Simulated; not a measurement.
The relaxed structure here is a generated cell of GaPt: the first start was made by placing the elements on the sites of a structure type, and the end was not matched to a known phase here, so it may be hypothetical.

A relaxed structure of GaPt. Level of theory: PBEsol (plane waves to 420 eV, PAW, scalar-relativistic).

```cif
data_Ga2Pt2
_chemical_formula_sum 'Ga2 Pt2'
_space_group_name_H-M_alt 'P 1'
_space_group_IT_number 1
_cell_length_a 4.41488
_cell_length_b 4.41488
_cell_length_c 4.41488
_cell_angle_alpha 60.000
_cell_angle_beta 60.000
_cell_angle_gamma 60.000
loop_
_space_group_symop_operation_xyz
  'x, y, z'
loop_
_atom_site_label
_atom_site_type_symbol
_atom_site_fract_x
_atom_site_fract_y
_atom_site_fract_z
_atom_site_occupancy
Ga1 Ga 0.75000 0.75000 0.75000 1
Ga2 Ga 0.50000 0.50000 0.50000 1
Pt1 Pt 0.00000 0.00000 0.00000 1
Pt2 Pt 0.25000 0.25000 0.25000 1
```

Question: Determine the symmetry and give the standard cell with its independent sites.

Answer: Space group Fd-3m, origin choice 1 (No. 227); a = 6.244 Å, b = 6.244 Å, c = 6.244 Å, α = 90.00°, β = 90.00°, γ = 90.00°

```tsv
atom	site	symmetry	x	y	z
Ga	8a	-43m	0.0000	0.0000	0.0000
Pt	8b	-43m	0.5000	0.5000	0.5000
```

This is the AFLOW prototype AB_cF16_227_a_b (B32, as in NaTl).

Question: Give the shortest distances between elements (the closest pairs, up to four, under 3.6 Å).

Answer: Ga–Ga 2.70 Å; Ga–Pt 2.70 Å; Pt–Pt 2.70 Å.

- Volume per atom: 15.21 Å³
- Band gap: no gap (metallic)
- Density of states at the Fermi level: about 0.43 states/eV/atom (0.05 eV Fermi–Dirac broadening, 13×13×13 k-mesh)

No spin polarisation in the result.

The run could not lose the symmetry of its start, so the end can be a saddle point.

All atoms sit on sites fixed by symmetry, so only the cell could relax.
